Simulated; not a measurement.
CsVI3 in space group P6_3/mmc (No. 194; Cs on 2c, V on 2a, I on 6h) at seven volumes, the unnamed program at the r²SCAN level (PAW), shape and atoms relaxed at each. One row is withheld.

```
V (Å³/atom)  P (GPa)  gap on the k-mesh (eV)
-----------  -------  ----------------------
36.473             ?                       ?
37.675          0.98                    2.16
38.877          0.44                    2.18
40.080          0.00                    2.19
41.282         -0.35                    2.21
42.485         -0.63                    2.22
43.687         -0.84                    2.24
```

Task: Fit the shown pressures and predict the withheld one.

Result: Third-order Birch–Murnaghan: P = (3/2)B₀(x^(7/2) − x^(5/2))[1 + (3/4)(B′ − 4)(x − 1)] with x = (V₀/V)^(2/3). Least squares on the six rows gives V₀ = 40.078 Å³/atom, B₀ = 12.99 GPa, B′ = 6.53. At V = 36.473, x = 1.0649 and P = 1.66 GPa. The run itself gave 1.67 GPa.

Task: Do the same for the gap.

Result: A parabola in y = ln(V/V₀) gives E_g = 2.19 + (0.5)y + (0)y² eV; at y = -0.0943 that is 2.14 eV. The run gave 2.14 eV.

The first step of the workflow began from a Materials Project structure, measured or hypothetical; the Crystallography Open Database files this formula in space group No. 194, but the cells were not matched. Whether it is the stable phase at ambient conditions was not checked. Symmetry was held in the r²SCAN relaxation, as lowered by the spin order; whether a distortion lowers the energy is not shown. The final state is antiferromagnetic, chosen from 4 collinear starts compared on coarse meshes (ties went to the first, and starts can fall back to one state), not a proven ground state. Other orbital occupations within this spin state were not tried. No Hubbard U is applied. Spin–orbit coupling is left out wherever it is not named.

Potentials: the later of the program's two PAW sets.
